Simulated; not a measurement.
Phonons of Ti3AlC (anti-perovskite) at Γ, X = (0.5, 0.0, 0.0), M = (0.5, 0.5, 0.0), R = (0.5, 0.5, 0.5).

Ti$_{3}$AlC (anti-perovskite)

```xyz
5
Lattice="4.1057 0.0000 0.0000 0.0000 4.1057 0.0000 0.0000 0.0000 4.1057" Properties=species:S:1:pos:R:3 pbc="T T T"
Ti     2.0529     2.0529     0.0000
Ti     0.0000     2.0529     2.0529
Ti     2.0529     0.0000     2.0529
Al     0.0000     0.0000     0.0000
C      2.0529     2.0529     2.0529
```

The numbers are results of LDA (plane waves to 420 eV, PAW, scalar-relativistic), not measurements. Harmonic phonons by density-functional perturbation theory on a 12×12×12 k mesh, in cm⁻¹ and rounded to 5; i marks imaginary ones, q is in fractions of the reciprocal vectors of the cell shown, and the three acoustic modes at Γ are left out. This structure of Ti3AlC comes from the Materials Project and wasn't matched to a measured cell, so whether it has been observed is unchecked. Ti3AlC is run without spin polarisation. Ti3AlC was relaxed with its symmetry unable to fall.

| q | wavenumbers (cm⁻¹) |
|---|---|
| Γ | 225 (×3), 265 (×3), 270 (×3), 725 (×3) |
| X = (0.5, 0.0, 0.0) | 165, 165 (×2), 190 (×2), 215, 235 (×2), 270, 270 (×2), 370, 670, 715 (×2) |
| M = (0.5, 0.5, 0.0) | 25i, 130 (×2), 190, 200 (×2), 255, 260, 285 (×2), 355, 395, 655 (×2), 700 |
| R = (0.5, 0.5, 0.5) | 120 (×3), 180 (×3), 320 (×3), 360 (×2), 425, 660 (×3) |

The lowest mode is 25i cm⁻¹ at M = (0.5, 0.5, 0.0). This hints at a weak instability at this level, but so small an imaginary value in a metal can hinge on the k mesh and smearing, which weren't varied here.

Highest mode: 725 cm⁻¹ at Γ.
